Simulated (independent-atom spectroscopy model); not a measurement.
**CaB₂C₂: microprobe k-ratios**

Material: CaB₂C₂, density 2.687 g/cm³ (from a DFT-relaxed cell). k-ratios are calculated against notional pure-element standards by Monte Carlo with 8000 tracks; absorption is included, secondary fluorescence is not, and H to Be give no line. Absorption of lines under 1 keV comes from tables that are poor there, so their k-ratios are uncertain by tens of per cent; lines near an edge of the matrix are ill-defined too.

Beam 10 keV at normal incidence, take-off angle 52.5°.

```tsv
line	mass share (%)	k-ratio	k / mass fraction	escaping fraction	mean depth (nm)
Ca Kα	46.8	0.422	0.90	0.99	260
B Kα	25.2	0.182	0.72	0.39	380
C Kα	28.0	0.125	0.45	0.29	380
```

Run: 0.57 s of CPU time on 1 thread of Intel(R) Xeon(R) Processor @ 2.60GHz (shared host), peak memory 0.87 GiB. The time includes the standards where they had not yet been cached.
